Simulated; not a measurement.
**Mg: computed property card**

Mg:
```cif
data_Mg6
_chemical_formula_sum 'Mg6'
_space_group_name_H-M_alt 'P 1'
_space_group_IT_number 1
_cell_length_a 5.83630
_cell_length_b 5.83630
_cell_length_c 5.83630
_cell_angle_alpha 60.000
_cell_angle_beta 60.000
_cell_angle_gamma 60.000
loop_
_space_group_symop_operation_xyz
  'x, y, z'
loop_
_atom_site_label
_atom_site_type_symbol
_atom_site_fract_x
_atom_site_fract_y
_atom_site_fract_z
_atom_site_occupancy
Mg1 Mg 0.75000 0.75000 0.75000 1
Mg2 Mg 0.50000 0.50000 0.50000 1
Mg3 Mg 0.12500 0.62500 0.12500 1
Mg4 Mg 0.12500 0.12500 0.12500 1
Mg5 Mg 0.62500 0.12500 0.12500 1
Mg6 Mg 0.12500 0.12500 0.62500 1
```

Space group Fd-3m (No. 227); conventional cell a = b = c = 8.254 Å, α = β = γ = 90.00°.

Method: plane-wave PAW r²SCAN. Geometry: relaxed at this level of theory. Other levels are named where they apply.

Cell and energy:

* **Volume per atom**: 23.43 Å³
* **Density**: 1.72 g/cm³

Electronic structure:

* **Electronic character**: metallic (no gap)
* **Density of states at the Fermi level**: 0.31 states/eV per atom (mean over ±0.08 eV)

Mechanics:

- Bulk modulus (Birch–Murnaghan fit): 376 kbar
- Pressure derivative B′: 3.9
- Elastic constants (relaxed ions, GPa): C11 = 64.7, C12 = 24.1, C44 = 25.6
- Mechanical stability: stable (all eigenvalues of C positive)
- Hill bulk and shear moduli: 37.6 and 23.4 GPa
- Young's modulus: 58.1 GPa
- Poisson's ratio: 0.24
- Debye temperature from the elastic constants: 425 K

The start of the workflow was typed in or built on a structure type; neither database checked (COD, Materials Project) lists it. It is not the phase usual at ambient conditions (space group No. 194). Symmetry was held in the r²SCAN relaxation; its stability against distortions is not shown here. As this level gives no gap, shear constants depend on the k-mesh and smearing (Fermi–Dirac, 0.1 eV here).

Potentials: the earlier of the program's two PAW sets. The files were generated under PBE; for other functionals the program regenerates the frozen cores, and for LDA and PBEsol the local potential too.
